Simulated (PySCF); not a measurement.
## What different calculations give for C2H6Al+ (SMILES [CH3][Al+][CH3])

```csv
quantity,value,level,conditions
highest occupied level,-13.82 eV,"B3LYP/def2-TZVPD, PySCF",[1]
highest occupied level,-12.83 eV,"PBE/def2-TZVPD, PySCF",[1]
mean static polarisability,46.2 bohr³,"B3LYP/def2-TZVPD, PySCF",[1]
mean static polarisability,47.5 bohr³,"PBE/def2-TZVPD, PySCF",[1]
orbital gap,7.09 eV,"B3LYP/def2-TZVPD, PySCF",[1]
orbital gap,5.55 eV,"PBE/def2-TZVPD, PySCF",[1]
```

[1] gas phase, geometry TPSSh-D3(BJ)/def2-TZVP.

Read each number with its level of theory.
